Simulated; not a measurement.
BaPtSb-type PaMnSi

The computed numbers are results of PBEsol, scalar-relativistic (collinear spin) in a plane-wave PAW code at 420 eV, Γ-centred 8×8×10 mesh, 0.05 eV Gaussian smearing. The datasets are the program's generated set soft_2.

```xyz
3
Lattice="4.1693 0.0000 0.0000 -2.0846 3.6107 0.0000 0.0000 0.0000 3.3654" Properties=species:S:1:pos:R:3 pbc="T T T"
Pa    0.0000    0.0000    0.0000
Mn    2.0846    1.2036    1.6827
Si    0.0000    2.4071    1.6827
```

The cell came from substitution into a structure type; whether the compound takes it is for experiment to say.

Magnetic state: ferromagnetic, site spin moments Pa -0.10; Mn 1.08 μB.

The cell is relaxed to zero pressure at this level.

Path: Γ–M–K–Γ–A–L–H–A | L–M | H–K, with Γ = (0.000, 0.000, 0.000), M = (0.500, 0.000, 0.000), K = (0.333, 0.333, 0.000), A = (0.000, 0.000, 0.500), L = (0.500, 0.000, 0.500), H = (0.333, 0.333, 0.500) in reciprocal vectors of the calculation's cell.

Levels between -4 and 4 eV from the Fermi level at the path's named points:
| point | spin | below E_F (eV) | above E_F (eV) |
| --- | --- | --- | --- |
| Γ | up | -3.32 -3.32 -3.11 -1.21 -1.21 -0.88 -0.34 -0.34 | 0.81 1.50 1.50 1.74 1.83 1.90 1.90 |
| Γ | down | -3.12 -3.12 -2.82 -0.74 -0.44 -0.44 -0.01 -0.01 | 0.80 1.76 1.83 1.83 2.00 2.00 2.14 |
| M | up | -2.57 -2.16 -1.67 -1.48 -1.26 -0.29 | 0.54 1.12 1.35 1.47 1.53 1.72 1.75 2.38 2.90 3.72 3.95 |
| M | down | -2.35 -1.78 -1.06 -0.97 -0.44 -0.06 | 0.92 1.29 1.44 1.54 1.67 1.72 1.88 2.63 3.04 3.81 3.98 |
| K | up | -2.89 -2.22 -1.95 -1.92 -0.77 -0.57 | 0.78 0.94 1.25 1.37 1.58 1.62 2.28 2.58 2.82 2.92 3.62 |
| K | down | -2.74 -1.74 -1.47 -1.38 -0.09 | 0.12 1.03 1.19 1.38 1.51 1.62 1.83 2.38 2.53 2.80 2.98 3.96 |
| A | up | -3.73 -3.73 -2.21 -2.21 -0.16 -0.02 -0.02 | 0.45 1.58 1.87 2.08 2.08 2.09 2.09 3.19 3.19 |
| A | down | -3.44 -3.44 -1.68 -1.68 | 0.02 0.02 0.47 0.49 1.80 1.89 2.03 2.03 2.58 2.58 3.70 3.70 |
| L | up | -3.72 -3.06 -2.91 -1.46 -1.21 -0.53 -0.41 | 0.15 0.38 1.26 1.46 1.51 1.74 2.08 2.10 2.41 |
| L | down | -3.60 -2.90 -2.86 -0.71 -0.45 | 0.15 0.16 0.51 0.90 1.39 1.54 1.55 1.84 2.03 2.21 2.41 |
| H | up | -2.67 -2.02 -1.34 -1.23 -0.47 | 0.12 0.23 0.35 0.83 1.27 1.49 1.83 2.00 2.07 2.23 |
| H | down | -2.61 -1.43 -0.71 -0.59 | 0.34 0.43 0.48 0.76 1.12 1.33 1.46 1.91 2.02 2.15 2.21 |

Problem. By these bands, is it a metal or an insulator, and if it has a gap, where are the band edges on this path?

Solution. A metal: bands cross the Fermi level.

No spin–orbit coupling, a notable omission for heavy elements. The run wasn't fully tested for a lower electronic state. Site moments are of spin, integrated over atomic spheres.

Timing: a run of the calculation behind this (3 atoms in its input, 2 SCF iterations) needed 27 s of wall time on 4 threads of Arm Neoverse V1, with a peak memory of 0.61 GiB. The command was `dft run input.yaml --threads 4 --pin off --max-ram 4096MiB --backend cpu --events-out ev --progress --plain --runs-dir out`. The host was shared, and the program was a development build.
